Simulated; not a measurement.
BiCuP2S6:
```xyz
10
Lattice="6.3429 0.0000 0.0000 -3.1715 5.4931 0.0000 0.0000 0.0000 33.0000" Properties=species:S:1:pos:R:3 pbc="T T F"
P      0.0000     0.0000    17.6008
S      5.3234     1.6832    18.2504
S      1.9674     0.0413    18.2504
S      2.2235     3.7687    18.2504
Cu     0.0000     3.6621    17.9401
Bi     3.1715     1.8310    16.2355
P      0.0000     0.0000    15.3216
S     -2.0525     3.8950    14.7496
S      1.2280     5.3232    14.7496
S      0.8245     1.7681    14.7496
```
The layer is periodic in x and y and isolated along z.

Relaxed with PBE. Special points in fractions of this cell's reciprocal vectors: Γ (0.000, 0.000, 0.000); M (0.500, 0.000, 0.000); K (0.333, 0.333, 0.000).

**Question.** List the band energies nearest the valence-band maximum at these points for the unnamed program at the PBE level (PAW).

**Answer.** In eV from the valence-band maximum; about four levels below and three above (degenerate sets whole), none deeper than 8.9 eV; points with the same levels are listed once.

| k | below | above |
|---|---|---|
| Γ | -0.73 -0.73 -0.61 -0.07 -0.07 | 2.08 2.83 2.83 |
| M | -0.74 -0.58 -0.41 -0.12 | 2.47 2.67 2.85 |
| K | -0.70 -0.48 -0.37 -0.15 | 2.07 2.73 2.78 |

Space group P3 (polar CuInP2S6-type). The layer was typed in or built on a layer type; whether it exists free-standing was not checked. The PBE relaxation kept the symmetry of its start; whether a distortion lowers the energy is not shown. No spin polarisation was allowed. Scalar-relativistic: spin–orbit coupling is off unless named, which matters more the heavier the elements.

Potentials: the later of the program's two PAW sets.
